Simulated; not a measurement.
Input file for the program:

Input:
```yaml
crystal:
  lattice:
    - [3.1227534877, 0.0, 0.0]
    - [-1.5613767438, 2.7043838501, 0.0]
    - [0.0, 0.0, 7.5649137911]
  atoms:
    - { symbol: Li, position: [0.0, 0.0, 0.0] }
    - { symbol: Li, position: [0.0, 0.0, 0.5] }
    - { symbol: Li, position: [0.3333333333, 0.6666666667, 0.25] }
    - { symbol: Li, position: [0.6666666667, 0.3333333333, 0.75] }
    - { symbol: O, position: [0.3333333333, 0.6666666667, 0.6493312946] }
    - { symbol: O, position: [0.6666666667, 0.3333333333, 0.3506687054] }
    - { symbol: O, position: [0.6666666667, 0.3333333333, 0.1493312946] }
    - { symbol: O, position: [0.3333333333, 0.6666666667, 0.8506687054] }
kpoints:
  mp_grid: { grid: [10, 10, 4] }
  band_path:
    path:
      - [[0.0, 0.0, 0.0], [0.5, 0.0, 0.0], [0.3333333333, 0.3333333333, 0.0], [0.0, 0.0, 0.0], [0.0, 0.0, 0.5], [0.5, 0.0, 0.5], [0.3333333333, 0.3333333333, 0.5], [0.0, 0.0, 0.5]]  # Γ-M-K-Γ-A-L-H-A
      - [[0.5, 0.0, 0.5], [0.5, 0.0, 0.0]]  # L-M
      - [[0.3333333333, 0.3333333333, 0.5], [0.3333333333, 0.3333333333, 0.0]]  # H-K
      - [VBM, CBM]
    npoints: 12
basis: { xc_grid: 2 }
hamiltonian:
  xc: pbesol
  pseudopotentials: { kind: paw }
scf:
  n_extra_bands: 16
  convergence: { dr2_threshold: 0.0000000001 }
  occupations: { method: fixed }
checkpoint: { write: static.run }
output:
  forces: true
  stress: true
  eigenvalues: true
  cutoff_correction: 700 eV
  dos:
    e_range: [-15.0, 12.0]
    de: 0.05
    nscf_kmesh: { grid: [15, 15, 6] }
    projected: { site_lists: { cell: [Li, O] } }
```

Output (shortened):

```
Pseudopotential: Li, paw, valence charge 3
Pseudopotential: O, paw, valence charge 6
Functional definition: PBEsol
Crystal: 8 atoms, lattice volume = 63.887 Å³
Basis set: ecut = 420 eV, 1249 PW (Γ), exchange–correlation on 48×48×108 points (8 copies of the dense FFT grid, shifted against one another)
Bands: 34, of which v1, the nominal top of the filled ones, is band 18 counted from 1 (17 counted from 0)
Symmetry: 24 space group operations
Space group: P63/mmc (ITA 194), of the structure as read, at distance tolerance 4.0e-5 Å
k-points: 42 of 400
SCF iter   1: F=—  HF=-3056.771552 eV  |F-HF|=—  |Δ(HF+E_count)|=         —  Δρ=1.33e-2  dr2=7.91e-2  ethr=1.77e-3  ⟨swp⟩=4.0  Hψ=5331  notcnv=0  defer=560
preconditioner: auto → Resta (q_TF=auto, 2.480 Å⁻¹)
SCF iter   2: F=—  HF=-3056.744996 eV  |F-HF|=—  |Δ(HF+E_count)|=   2.66e-2  Δρ=3.92e-3  dr2=3.05e-3  ethr=2.20e-4  ⟨swp⟩=2.6  Hψ=2313  notcnv=0  defer=588
SCF iter   3: F=—  HF=-3056.743914 eV  |F-HF|=—  |Δ(HF+E_count)|=   1.08e-3  Δρ=1.60e-3  dr2=5.85e-4  ethr=8.47e-6  ⟨swp⟩=2.4  Hψ=1622  notcnv=0  defer=588
SCF iter   4: F=—  HF=-3056.743796 eV  |F-HF|=—  |Δ(HF+E_count)|=   1.17e-4  Δρ=1.45e-4  dr2=8.92e-6  ethr=1.63e-6  ⟨swp⟩=2.0  Hψ=1753  notcnv=0  defer=558
SCF iter   5: F=—  HF=-3056.743826 eV  |F-HF|=—  |Δ(HF+E_count)|=   2.97e-5  Δρ=2.48e-5  dr2=2.52e-7  ethr=2.48e-8  ⟨swp⟩=2.5  Hψ=1671  notcnv=0  defer=430
SCF iter   6: F=—  HF=-3056.743827 eV  |F-HF|=—  |Δ(HF+E_count)|=   1.06e-6  Δρ=4.84e-6  dr2=9.96e-9  ethr=6.99e-10  ⟨swp⟩=2.0  Hψ=1377  notcnv=0  defer=430
SCF iter   7: F=—  HF=-3056.743827 eV  |F-HF|=—  |Δ(HF+E_count)|=   2.88e-9  Δρ=7.82e-7  dr2=3.25e-10  ethr=2.77e-11  ⟨swp⟩=2.6  Hψ=1822  notcnv=0  defer=430
SCF iter   8: F=-3056.743827 eV  HF=-3056.743827 eV  |F-HF|=4.09e-12  |Δ(HF+E_count)|=  2.41e-10  Δρ=1.46e-7  dr2=1.54e-11  ethr=1.00e-12  ⟨swp⟩=9.5  Hψ=7286  notcnv=0
SCF 1 converged in 8 iterations: F = -3056.743827 eV  dr2 = 1.54e-11
NSCF: frozen V_eff on 28 k-points
NSCF: frozen V_eff on 28 k-points
NSCF: frozen V_eff on 28 k-points
NSCF: frozen V_eff on 28 k-points
NSCF: frozen V_eff on 3 k-points
NSCF: frozen V_eff on 3 k-points
NSCF: frozen V_eff on 10 k-points
NSCF: frozen V_eff on 6 k-points
NSCF: frozen V_eff on 12 k-points
NSCF: frozen V_eff on 3 k-points
NSCF: frozen V_eff on 9 k-points
NSCF: frozen V_eff on 3 k-points
NSCF: frozen V_eff on 9 k-points
NSCF: frozen V_eff on 124 k-points
NSCF: frozen V_eff on 108 k-points
SCF converged after 8 iterations
Free energy (F): -3056.743827 eV
Harris-Foulkes:  -3056.743827 eV  (|F-HF|=4.09e-12)
Internal energy: -3056.743827 eV  (E = F + TS)
E sigma→0 (E₀):  -3056.743827 eV
Estimated correction to a cutoff of 700 eV: -0.032282 eV
Fermi energy:    4.651296 eV
--- Per-component energies (eV) ---
  E_band       = -388.935808
  E_kinetic    = 787.936493
  E_local      = -1806.141177  (includes V_loc(G=0)·N_el)
  E_nonlocal   = 62.221041
  E_hartree    = 592.968357
  E_xc         = -335.851308
  E_vxc        = -431.629009  (∫ρ·V_xc dr)
  E_paw        = -685.901039  (= ΣΔE_a)
  E_vpaw       = -187.269405  (= ΣTr[D̂ρ^β])
  E_aug_tail   = 0.009640  (compensation charges beyond the density's cutoff)
  E_ewald      = -1672.126986
  E_core_change = 0.141152  (= ΣΔE_core)
  E_smearing   =  0.000000  (= −TS)
  E_closure    =  0.000000  (closes the sum)
  Σ components = -3056.743827   (vs F -3056.743827, Δ=0.00e0)
  [band-id]    e_kinetic+e_local+e_nonlocal+2·e_hartree+e_vxc+e_vpaw+e_augmentation_tail = -388.935704   (vs E_band -388.935808, Δ=1.05e-4)
--- Forces (eV/Å), atoms counted from 1 ---
  atom   1  Li     0.00000000     0.00000000     0.00000000
  atom   2  Li     0.00000000     0.00000000     0.00000000
  atom   3  Li     0.00000000     0.00000000     0.00000000
  atom   4  Li     0.00000000     0.00000000     0.00000000
  atom   5  O      0.00000000     0.00000000    -0.00033742
  atom   6  O      0.00000000     0.00000000     0.00033742
  atom   7  O      0.00000000     0.00000000    -0.00033742
  atom   8  O      0.00000000     0.00000000     0.00033742
  max |Σ_I F_I| component: 4.63e-18 eV/Å
--- Stress (GPa, compression-positive) ---
        0.024242       0.000000       0.000000
        0.000000       0.024242       0.000000
        0.000000       0.000000      -0.002691
  P = ⅓ Tr σ = 0.0153 GPa (0.153 kbar)
--- Band table (eV; the first three rows and the last of 42) ---
  k-point 0: bands = ["-38.7468", "-38.7347", "-38.4119", "-38.4009", "-16.2556", "-16.0629", "-10.9369", "-10.1149", "-2.1643", "-0.2330", "1.0287", "1.0287", "1.2000", "1.2000", "4.3720", "4.3720", "4.6411", "4.6411", "6.8522", "9.1461", "10.6296", …
  k-point 1: bands = ["-38.7451", "-38.7365", "-38.4102", "-38.4025", "-16.2293", "-16.0932", "-10.8244", "-10.2450", "-1.9047", "-0.5531", "1.0523", "1.0523", "1.1733", "1.1733", "4.4128", "4.4128", "4.6029", "4.6029", "7.2169", "8.8031", "10.7795", …
  k-point 2: bands = ["-38.7409", "-38.7409", "-38.4063", "-38.4063", "-16.1633", "-16.1633", "-10.5433", "-10.5433", "-1.2575", "-1.2575", "1.1115", "1.1115", "1.1115", "1.1115", "4.5092", "4.5092", "4.5092", "4.5092", "8.0271", "8.0271", "11.1486", …
  k-point 41: bands = ["-38.7189", "-38.7189", "-38.3839", "-38.3839", "-16.0066", "-16.0066", "-10.0971", "-10.0971", "-1.1744", "-1.1744", "-0.8392", "-0.8392", "0.0455", "0.0455", "2.9851", "2.9851", "3.4182", "3.4182", "8.0912", "8.0912", "14.4011", …
```

Cost: around 40 core-seconds (rough) on shared cores.

Space group P6_3/mmc. The workflow started from a Materials Project entry (that database holds measured and hypothetical structures alike); the Crystallography Open Database files this formula in space group No. 194, but the cells were not matched. Whether it is the stable phase at ambient conditions was not checked. The PBEsol relaxation kept the symmetry of its start; whether a distortion lowers the energy is not shown.

Potentials: the later of the program's two PAW sets.

The program is a plane-wave DFT code.
